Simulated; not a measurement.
An unnamed-code run. Input:

Unnamed-code input:
```yaml
crystal:
  lattice:
    - [6.7767622468, 0.0, 0.0]
    - [0.0, 7.2337814545, 0.0]
    - [-5.0028386557, 0.0, 6.8067017364]
  atoms:
    - { symbol: La, position: [0.1829244747, 0.6544867116, 0.2823549349] }
    - { symbol: La, position: [0.8170755253, 0.3455132884, 0.7176450651] }
    - { symbol: La, position: [0.8170755253, 0.1544867116, 0.2176450651] }
    - { symbol: La, position: [0.1829244747, 0.8455132884, 0.7823549349] }
    - { symbol: As, position: [0.6906714137, 0.6632449497, 0.3042474114] }
    - { symbol: As, position: [0.3093285863, 0.3367550503, 0.6957525886] }
    - { symbol: As, position: [0.3093285863, 0.1632449497, 0.1957525886] }
    - { symbol: As, position: [0.6906714137, 0.8367550503, 0.8042474114] }
    - { symbol: O, position: [0.6584317337, 0.6085852538, 0.4826051961] }
    - { symbol: O, position: [0.3415682663, 0.3914147462, 0.5173948039] }
    - { symbol: O, position: [0.3415682663, 0.1085852538, 0.0173948039] }
    - { symbol: O, position: [0.6584317337, 0.8914147462, 0.9826051961] }
    - { symbol: O, position: [0.8933829859, 0.8403191606, 0.3898194955] }
    - { symbol: O, position: [0.1066170141, 0.1596808394, 0.6101805045] }
    - { symbol: O, position: [0.1066170141, 0.3403191606, 0.1101805045] }
    - { symbol: O, position: [0.8933829859, 0.6596808394, 0.8898194955] }
    - { symbol: O, position: [0.3987383085, 0.7857924945, 0.6195518604] }
    - { symbol: O, position: [0.6012616915, 0.2142075055, 0.3804481396] }
    - { symbol: O, position: [0.6012616915, 0.2857924945, 0.8804481396] }
    - { symbol: O, position: [0.3987383085, 0.7142075055, 0.1195518604] }
    - { symbol: O, position: [0.8209629053, 0.001928949, 0.7529316846] }
    - { symbol: O, position: [0.1790370947, 0.998071051, 0.2470683154] }
    - { symbol: O, position: [0.1790370947, 0.501928949, 0.7470683154] }
    - { symbol: O, position: [0.8209629053, 0.498071051, 0.2529316846] }
kpoints:
  mp_grid: { grid: [5, 4, 4] }
  band_path:
    path:
      - [[0.0, 0.0, 0.0], [0.0, 0.5, 0.0], [0.0, 0.5, 0.5], [0.0, 0.0, 0.5], [0.0, 0.0, 0.0], [-0.5, 0.0, 0.5], [-0.5, 0.5, 0.5], [0.0, 0.5, 0.0], [-0.5, 0.5, 0.0], [-0.5, 0.0, 0.0], [0.0, 0.0, 0.0]]  # Γ-Z-D-B-Γ-A-E-Z-C_2-Y_2-Γ
      - [VBM, CBM]
    npoints: 6
hamiltonian:
  xc: r2scan
  pseudopotentials: { kind: paw }
scf:
  n_extra_bands: 40
  convergence: { dr2_threshold: 0.0000000001 }
  occupations: { method: fixed }
checkpoint: { write: static.run }
output:
  forces: true
  stress: true
  eigenvalues: true
  cutoff_correction: 700 eV
  dos:
    e_range: [-15.0, 12.0]
    de: 0.05
    nscf_kmesh: { grid: [8, 6, 6] }
    projected: { site_lists: { cell: [As, La, O] } }
```

Output (shortened):

```
La: projections on atomic orbitals take those of the free atom [Kr 4d10] 4f0 5s2 5p6 5d1 6s2, of charge +0.00 (hamiltonian.pseudopotentials.projection_atoms) …
Pseudopotentials: kind: paw
Pseudopotential: La, paw, valence charge 11
Pseudopotential: As, paw, valence charge 15
Pseudopotential: O, paw, valence charge 6
Functional definition: r2SCAN
Crystal: 24 atoms, lattice volume = 333.676 Å³
Basis set: ecut = 500 eV, 8497 PW (Γ), exchange–correlation on 200×216×256 points (64 copies of the dense FFT grid, shifted against one another)
Bands: 140, of which v1, the nominal top of the filled ones, is band 100 counted from 1 (99 counted from 0)
Symmetry: 4 space group operations
Space group: P21/c (ITA 14), of the structure as read, at distance tolerance 6.9e-5 Å
k-points: 33 of 80
PAW frozen core: La, regenerated for the run's functional
PAW frozen core: As, regenerated for the run's functional
PAW frozen core: O, regenerated for the run's functional
Initial wavefunctions: pseudopotential atomic-orbital guess
Eigensolver: davidson
Functional: x = r2scan, c = r2scan; τ floored in thin density (d = 2e-4 eV/Å³)
all-band conjugate gradients solve this SCF's bands
SCF 1 converged in 12 iterations: F = -53635.349023 eV  dr2 = 2.26e-11
SCF converged after 12 iterations
Free energy (F): -53635.349023 eV
Harris-Foulkes:  -53635.349023 eV  (|F-HF|=1.46e-11)
Internal energy: -53635.349023 eV  (E = F + TS)
E sigma→0 (E₀):  -53635.349023 eV
Estimated correction to a cutoff of 700 eV: -0.081211 eV
Fermi energy:    7.104526 eV
--- Per-component energies (eV) ---
  E_band       = -1417.640532
  E_kinetic    = 4002.627950
  E_local      = -15828.635262  (includes V_loc(G=0)·N_el)
  E_nonlocal   = -1514.979461
  E_hartree    = 7224.677165
  E_xc         = -1998.338393
  E_vxc        = -2673.471591  (∫ρ·V_xc dr)
  E_paw        = -31733.793426  (= ΣΔE_a)
  E_vpaw       = -14.950394  (= ΣTr[D̂ρ^β])
  E_aug_tail   = 0.016312  (compensation charges beyond the density's cutoff)
  E_vtau       = 162.397643  (kinetic-family band-sum trace: ∫τ·v_τ [+ j·A + Jᵃ·Aᵃ] dr)
  E_ewald      = -13780.857272
  E_core_change = -6.066636  (= ΣΔE_core)
  E_smearing   =  0.000000  (= −TS)
  E_closure    =  0.000000  (closes the sum)
  Σ components = -53635.349023   (vs F -53635.349023, Δ=0.00e0)
--- Forces (eV/Å), atoms counted from 1 ---
  atom   1  La     0.00001363    -0.00151028     0.00053967
  atom   2  La    -0.00001363     0.00151028    -0.00053967
  atom   3  La    -0.00001363    -0.00151028    -0.00053967
  atom   4  La     0.00001363     0.00151028     0.00053967
  atom   5  As    -0.00050008    -0.00391330     0.00023974
  atom   6  As     0.00050008     0.00391330    -0.00023974
  atom   7  As     0.00050008    -0.00391330    -0.00023974
  atom   8  As    -0.00050008     0.00391330     0.00023974
  atom   9  O      0.00063593     0.00028236    -0.00050909
  atom  10  O     -0.00063593    -0.00028236     0.00050909
  atom  11  O     -0.00063593     0.00028236     0.00050909
  atom  12  O      0.00063593    -0.00028236    -0.00050909
  atom  13  O      0.00152170     0.00395056     0.00010037
  atom  14  O     -0.00152170    -0.00395056    -0.00010037
  atom  15  O     -0.00152170     0.00395056    -0.00010037
  atom  16  O      0.00152170    -0.00395056     0.00010037
  atom  17  O      0.00009720     0.00002279    -0.00041057
  atom  18  O     -0.00009720    -0.00002279     0.00041057
  atom  19  O     -0.00009720     0.00002279     0.00041057
  atom  20  O      0.00009720    -0.00002279    -0.00041057
  atom  21  O     -0.00148743    -0.00039888    -0.00099397
  atom  22  O      0.00148743     0.00039888     0.00099397
  atom  23  O      0.00148743    -0.00039888     0.00099397
  atom  24  O     -0.00148743     0.00039888    -0.00099397
  max |Σ_I F_I| component: 1.73e-18 eV/Å
--- Stress (GPa, compression-positive) ---
        0.005004       0.000000       0.001343
        0.000000       0.005213       0.000000
        0.001338       0.000000      -0.002672
  P = ⅓ Tr σ = 0.0025 GPa (0.025 kbar)
  The stress holds the Pulay correction. Without it, at fixed plane waves, as pw.x and ABINIT print it: P = -0.0772 GPa
  The stress includes an estimate of the error left by incomplete SCF convergence (largest component  0.0000 GPa …
--- Band table (eV; the first three rows and the last of 33) ---
  k-point 0: bands = ["-28.9004", "-28.9004", "-28.8999", "-28.8999", "-28.8848", "-28.8846", "-28.8845", "-28.8843", "-28.8740", "-28.8740", "-28.8738", "-28.8738", "-28.7796", "-28.7796", "-28.7795", "-28.7795", "-28.7559", "-28.7559", "-28.7558", …
  k-point 1: bands = ["-28.9004", "-28.9003", "-28.9000", "-28.8999", "-28.8848", "-28.8846", "-28.8845", "-28.8843", "-28.8740", "-28.8739", "-28.8738", "-28.8738", "-28.7796", "-28.7796", "-28.7795", "-28.7795", "-28.7559", "-28.7558", "-28.7558", …
  k-point 2: bands = ["-28.9002", "-28.9002", "-28.9001", "-28.9001", "-28.8847", "-28.8847", "-28.8844", "-28.8844", "-28.8739", "-28.8739", "-28.8738", "-28.8738", "-28.7796", "-28.7796", "-28.7795", "-28.7795", "-28.7559", "-28.7559", "-28.7558", …
  k-point 32: bands = ["-28.9003", "-28.9003", "-28.9000", "-28.9000", "-28.8846", "-28.8846", "-28.8845", "-28.8845", "-28.8740", "-28.8740", "-28.8738", "-28.8738", "-28.7796", "-28.7796", "-28.7795", "-28.7795", "-28.7558", "-28.7558", "-28.7558", …
  band table: 140 of 140 bands, residual norms ≤ 1.0e-3 eV
```

Cost: about 20 core-minutes (a rough figure) on shared cores.

Space group P2_1/c. The first step of the workflow began from a Materials Project structure, measured or hypothetical; the Crystallography Open Database copy checked does not list it. Whether it is the stable phase at ambient conditions was not checked. The r²SCAN relaxation kept the symmetry of its start; its stability against distortions is not shown here. Scalar-relativistic: spin–orbit coupling is off unless named, which matters more the heavier the elements.

Potentials: the later of the program's two PAW sets.

The unnamed code is a plane-wave DFT program.
